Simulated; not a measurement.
RbHO:
```
CELL_PARAMETERS angstrom
      4.14679     0.00000     0.00000
      0.00000     4.11889     0.00000
     -1.48405     0.00000     5.77033
ATOMIC_POSITIONS crystal
  Rb 0.17431 0.25000 0.28988
  Rb 0.82569 0.75000 0.71012
  H  0.47485 0.25000 0.92194
  H  0.52515 0.75000 0.07806
  O  0.32552 0.25000 0.76724
  O  0.67448 0.75000 0.23276
```

This is the PBEsol-relaxed structure. Cartesian axes are those of the cell as given.

All from plane-wave PAW PBEsol, unless another level is named. Predict the bulk modulus (Birch–Murnaghan fit).

16.4 GPa.

What about the elastic constants (relaxed ions, GPa)?

C11 = 43.2, C22 = 37.4, C33 = 27.8, C12 = 18.2, C13 = 10.1, C23 = 7.1, C44 = -0.1, C55 = 6.8, C66 = 20.0, C15 = -0.1, C25 = -2.6, C35 = 1.7, C46 = -0.6.

Space group P2_1/m. The first step of the workflow began from a Materials Project structure, measured or hypothetical; the Crystallography Open Database copy checked does not list it. Its standing as an ambient phase is unchecked. The PBEsol relaxation kept the symmetry of its start; its stability against distortions is not shown here.

Potentials: the later of the program's two PAW sets.
